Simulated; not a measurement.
Crystals of one structure type (CsCl type), relaxed and computed with PBEsol (plane waves, PAW).

```
crystal       a (Å)  ΔH_f (eV/atom)  spin order, net moment (μB/atom)  B₀ by P(V) fit (GPa)
-------  ----------  --------------  --------------------------------  --------------------
SiGe          3.197            0.41                not spin-polarised                  85.1
MnGe          2.894            0.04           ferromagnetic; net 0.43                   188
NiGe          2.929           -0.12                  moments vanished                   154
GePd          3.118           -0.30                not spin-polarised                   142
GePt     (withheld)      (withheld)                not spin-polarised            (withheld)
SbPt          3.374           -0.08                not spin-polarised                   146
TePt          3.392            0.14                not spin-polarised                   147
```

### Question
What belongs in the gaps?

### Answer

- GePt, a (Å): 3.142
- GePt, ΔH_f (eV/atom): -0.16
- GePt, B₀ by P(V) fit (GPa): 171

Spin orders computed, not proven ground states: MnGe, CsCl type ferromagnetic. Constructed cells (a structure type filled with these elements, in neither database checked): SiGe, CsCl type; MnGe, CsCl type; NiGe, CsCl type; GePd, CsCl type; GePt, CsCl type; SbPt, CsCl type. Typed or built starts, not in the databases checked: TePt, CsCl type. Began spin-polarised and lost the moments: NiGe, CsCl type. Unstable at this level: SiGe, CsCl type; SbPt, CsCl type. All cells were relaxed under the symmetry of their starts (and spin orders); stability against distortions was not tested throughout. Named crystals with no word on spin ran without spin polarisation. Scalar-relativistic: spin–orbit coupling is off unless named, which matters more the heavier the elements.

Potentials: the earlier of the program's two PAW sets. The files were generated under PBE; for other functionals the program regenerates the frozen cores, and for LDA and PBEsol the local potential too.

Formation energies count from the lowest solids of the elements computed at the same level, not from gases.
